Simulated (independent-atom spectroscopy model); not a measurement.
Nb₂AlC: neutron scattering length density

Material: Nb₂AlC, density 6.343 g/cm³ (from a DFT-relaxed cell). Calculated from tabulated bound coherent scattering lengths (real part) and cross sections, with absorption scaled as 1/v; nuclear scattering only.

Wavelength 1.798 Å.

- Scattering length density: 4.11 × 10⁻⁶ Å⁻²
- Critical q: 0.0144 Å⁻¹
- Absorption coefficient: 0.0431 cm⁻¹
- Incoherent coefficient: 0.000238 cm⁻¹
- N × coherent cross section (no crystal structure): 0.332 cm⁻¹
- 1/e length, absorption and incoherent: 231 mm
- X-ray scattering length density at Cu Kα (rₑNΣf₁, Henke): 48.4 × 10⁻⁶ Å⁻²
